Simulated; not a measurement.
## Two inputs for BaTiO3 with nitrogen replacing O

Cell: a supercell of BaTiO3 (cubic perovskite type, Pm-3m) built from a refined structure from the COD, with all atoms left at the host's positions.

```cif
data_Ba8Ti8NO23
_symmetry_space_group_name_H-M 'P4/mmm'
_symmetry_Int_Tables_number 123
_cell_length_a 8.0120
_cell_length_b 8.0120
_cell_length_c 8.0120
_cell_angle_alpha 90.000
_cell_angle_beta 90.000
_cell_angle_gamma 90.000
loop_
_atom_site_label
_atom_site_type_symbol
_atom_site_symmetry_multiplicity
_atom_site_Wyckoff_symbol
_atom_site_fract_x
_atom_site_fract_y
_atom_site_fract_z
Ba1 Ba 4 j 0.2500 0.2500 0.0000
Ba5 Ba 4 k 0.2500 0.2500 0.5000
Ti9 Ti 2 g 0.0000 0.0000 0.7500
Ti10 Ti 4 i 0.0000 0.5000 0.7500
Ti12 Ti 2 h 0.5000 0.5000 0.7500
N N 1 a 0.0000 0.0000 0.0000
O18 O 2 f 0.0000 0.5000 0.0000
O20 O 1 c 0.5000 0.5000 0.0000
O21 O 1 b 0.0000 0.0000 0.5000
O22 O 2 e 0.0000 0.5000 0.5000
O24 O 1 d 0.5000 0.5000 0.5000
O25 O 8 s 0.2500 0.0000 0.7500
O26 O 8 t 0.2500 0.5000 0.7500
```

One atom of each set is listed.

Reference run. The numbers come from a DFT calculation (PBE, plane waves and PAW, scalar-relativistic, collinear spin, 420 eV cutoff, Γ-centred 3×3×3 k-points, Fermi–Dirac smearing 0.01 eV). Start moments as typed (μB): 1 on each N, none on the rest.

(1) The input is changed as follows: `basis.ecutrho_ratio`: not typed → 6; `basis.ecutwfc`: not typed → 36.7 Ry. What happens to V_zz (10²¹ V/m²) and η?

## Answers

(1) 

```
site  V_zz reference  η reference  V_zz changed  η changed
 Ba1            0.35         0.80          0.35       0.80
 Ba5           -0.25         0.82         -0.25       0.82
 Ti9           -3.17         0.00         -3.17       0.00
Ti10          -0.083         0.05        -0.083       0.05
   N           -5.40         0.00         -5.42       0.00
 O18            2.43         0.21          2.44       0.21
 O20            2.42         0.00          2.43       0.00
 O21            1.51         0.00          1.52       0.00
 O22            2.37         0.30          2.37       0.30
 O24            2.59         0.00          2.60       0.00
 O25            2.35         0.43          2.35       0.43
 O26            2.58         0.02          2.59       0.02
```

No V_zz moves by more than 0.01. The table leaves out 1 of the 13 sites, with |V_zz| up to 0.04; their tensors move by 0.01 at most along any direction. The statements above cover all sites. SCF iterations: 17 and 17.

On the reference run: The defect repeats with the cell of 40 atoms, so it feels its images: sites between two images don't show the values beside a lone defect, and zeros or small values of η there can come from the images' arrangement. O carries a gradient in the pure host already, so the values there aren't the defect's effect alone. This high-symmetry form of BaTiO3 is unstable when cold, to polar off-centring of Ti. The symmetry of the cell holds that distortion back, wholly or in part, and it would change the field gradients, the more the larger the distortion. The defect cell has no gap above 0.1 eV on its mesh, so the values can hang on the smearing and the k-mesh. Without spin–orbit coupling (the program notes it for Ba) the gradients can shift by some per cent, and by up to a factor of two, as the program warns. The neighbours have not yet relaxed around the defect (largest force 0.25 eV/Å), so a real crystal will differ.

Cost: of two timed runs behind this (inputs of 40 atoms), the shorter needed 74 s of wall time and the longer 94 s, on 4 threads of Arm Neoverse V1. Launch command: `dft run input.yaml --threads 4 --pin off --max-ram 8192MiB --backend cpu --events-out ev --progress --plain --runs-dir out`. The machines were shared, so the times are rough. The program was a development build.
